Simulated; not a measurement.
## A decomposition energy, worked out: Ti4GaSi2As3

Theory: DFT PBE, scalar-relativistic, plane waves, PAW. All cells share a 420 eV cutoff and Γ-centred k meshes spaced at most about 0.3 Å⁻¹ (about 0.25 or finer for metals, 2π included). No spin polarisation.

Energies over the elements count from the elements' standard structures at the same level, with no fitted energy shifts.

These are static total energies at zero pressure. The reference form of As is held partly by dispersion forces, which this level lacks.

A trial structure of Ti4GaSi2As3 (reached from: Tl2Co3NiSe4 type (P-4m2); relaxed: space group P-4m2 (No. 115), a = 3.565 Å, c = 13.451 Å) has a formation energy of -0.278 eV/atom. It holds As–As nets (shortest 2.52 Å). At its composition the lowest mixture among the elements and 23 reference phases computed alike (others may be missing) consists of these:

```csv
phase,source,ΔE_f (eV/atom)
GaAs (F-43m),COD,-0.352
TiAs (P6_3/mmc),Materials Project,-0.930
TiSi (Pnma),Materials Project,-0.774
```

**Question.** Write the balanced decomposition and find its energy per atom, per formula unit and per mole of formula units.

**Answer.** Balancing Ti, Ga, Si and As gives Ti4GaSi2As3 → GaAs + 2 TiAs + 2 TiSi. The left side holds 10 atoms, and the products take 2/10 (GaAs), 4/10 (TiAs) and 4/10 (TiSi) of them. The mixture therefore lies at 2/10 × (-0.352) + 4/10 × (-0.930) + 4/10 × (-0.774) = -0.752 eV/atom. The reaction energy is -0.752 − (-0.278) = -0.474 eV/atom. Times 10 atoms that is -4.740 eV per Ti4GaSi2As3, and times 96.485 it is -457 kJ per mole of Ti4GaSi2As3. Decomposition is downhill, so the trial structure is unstable against this mixture.
